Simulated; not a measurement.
**Energy ranking of KHf2Zr structures**

All numbers below come from DFT PBE, scalar-relativistic, plane waves, PAW. All cells share a 420 eV cutoff and Γ-centred k meshes spaced at most about 0.3 Å⁻¹ (about 0.25 or finer for metals, 2π included). No spin polarisation.

Energies over the elements count from the elements' standard structures at the same level, with no fitted energy shifts.

These are static total energies at zero pressure. Larger cells and other orderings weren't all tried, so the list isn't exhaustive. Spin–orbit coupling, which can matter for Hf, is left out.

Invented guesses were relaxed alike, and ends that match in structure were merged. ΔE counts from the first row. Coordination counts all near atoms (those within 1.25 times the shortest distance at each site; a plus sign parts nearer from farther groups; a slash parts the counts of unlike sites). The ends were matched against large subsets of the Crystallography Open Database and the Materials Project, so a missing match doesn't prove that a structure is unreported.

```json
{"#": "1", "reached from": "La2MgAl type (P4/mmm)", "type and space group": "P4/mmm (No. 123)", "atoms": "4", "Å³/atom": "28.9", "coordination": "K 4, Hf 8, Zr 12", "ΔE (meV/atom)": "0", "gap on mesh (eV)": "0.00", "in databases": "no match"}
{"#": "2", "reached from": "ScCoC2 type (P4/nmm)", "type and space group": "P4/nmm (No. 129)", "atoms": "8", "Å³/atom": "26.3", "coordination": "K 4, Hf 5/10, Zr 9", "ΔE (meV/atom)": "291", "gap on mesh (eV)": "0.00", "in databases": "no match"}
{"#": "3", "reached from": "TiAl2Zn type (P4/mmm)", "type and space group": "P4/mmm (No. 123)", "atoms": "4", "Å³/atom": "25.3", "coordination": "K 12, Hf 12, Zr 12", "ΔE (meV/atom)": "564", "gap on mesh (eV)": "0.00", "in databases": "no match"}
{"#": "4", "reached from": "NdNiO2 type (P4/mmm)", "type and space group": "P4/mmm (No. 123)", "atoms": "4", "Å³/atom": "27.1", "coordination": "K 2+8, Hf 4+4, Zr 6", "ΔE (meV/atom)": "863", "gap on mesh (eV)": "0.00", "in databases": "no match"}
```

The lowest: Space group P4/mmm (No. 123), tetragonal, a = 3.200 Å, c = 11.273 Å. Around K lie 4 K at 3.20 Å; Zr has 8 Hf at 3.10 Å and 4 Zr at 3.20 Å; around Hf lie 4 Zr at 3.10 Å and 4 Hf at 3.20 Å. Its energy over the elements is +0.44 eV/atom. It can't be a ground state, since the elements alone are lower. An observed structure of this formula, if there is one, may be missing.

```cif
data_structure
_symmetry_space_group_name_H-M 'P4/mmm'
_symmetry_Int_Tables_number 123
_cell_length_a 3.2004
_cell_length_b 3.2004
_cell_length_c 11.2727
_cell_angle_alpha 90.000
_cell_angle_beta 90.000
_cell_angle_gamma 90.000
_cell_volume 115.46
loop_
_atom_site_label
_atom_site_type_symbol
_atom_site_symmetry_multiplicity
_atom_site_Wyckoff_symbol
_atom_site_fract_x
_atom_site_fract_y
_atom_site_fract_z
_atom_site_occupancy
K1 K 1 b 0.00000 0.00000 0.50000 1
Zr1 Zr 1 a 0.00000 0.00000 0.00000 1
Hf1 Hf 2 h 0.50000 0.50000 0.18752 1
```

The second: Space group P4/nmm (No. 129), tetragonal, a = 3.924 Å, c = 13.681 Å. K has 4 K at 2.77 Å, 4 Hf at 3.71 Å and 4 K at 3.92 Å; around Zr lie 9 Hf at 3.08–3.18 Å and 4 Zr at 3.92 Å; around Hf on its first site lie 1 Hf at 2.92 Å, 4 Zr at 3.10 Å and 4 K at 3.71 Å; Hf on its second site has 1 Hf at 2.92 Å, 5 Zr at 3.08–3.18 Å and 4 Hf at 3.17 Å. Counting all near atoms, the first has K 4, Hf 8, Zr 12 and the second has K 4, Hf 5/10, Zr 9. Cells relaxed within their symmetry can be saddle points.

```
CELL_PARAMETERS angstrom
3.92404 0.00000 0.00000
0.00000 3.92404 0.00000
0.00000 0.00000 13.68077
ATOMIC_POSITIONS crystal
K 0.50000 0.50000 0.00000
K 0.00000 0.00000 0.00000
Zr 0.50000 0.00000 0.66897
Zr 0.00000 0.50000 0.33103
Hf 0.00000 0.50000 0.76958
Hf 0.50000 0.00000 0.44402
Hf 0.50000 0.00000 0.23042
Hf 0.00000 0.50000 0.55598
```

Some structure types and database cells were kept out of the candidates from the start, so a known form may be missing.
